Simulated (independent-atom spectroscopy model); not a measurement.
Simulated for a thin specimen: atoms × partial cross section (first Born approximation, Dirac-Hartree-Slater continuum), single scattering, no white lines or giant resonances. Listed are K, p, d and f edges from 35 to 3200 eV; where a pair is split by more than 0.35 of the window only the lower edge is given, and overlap of windows is ignored. Conditions: 80 keV beam, collection semi-angle 50 mrad, window 100 eV.

Q: Which composition gives this spectrum?

```tsv
edge (eV)	relative intensity
42	100.0
188	7.7
574	6.5
```

In this model the signal per atom, relative to the largest, is 1.00 for the peak at 42, 0.154 for the peak at 188.

A. Cr₃B₄
B. Cr₂B
C. Cr₂B₃
D. CrB

A: B. Assignments: 42 Cr M2,3, 188 B K, 574 Cr L2,3. Intensity over signal per atom gives Cr 100.0/1.00 ≈ 100, B 7.7/0.154 ≈ 50, in the ratio 2 : 1.
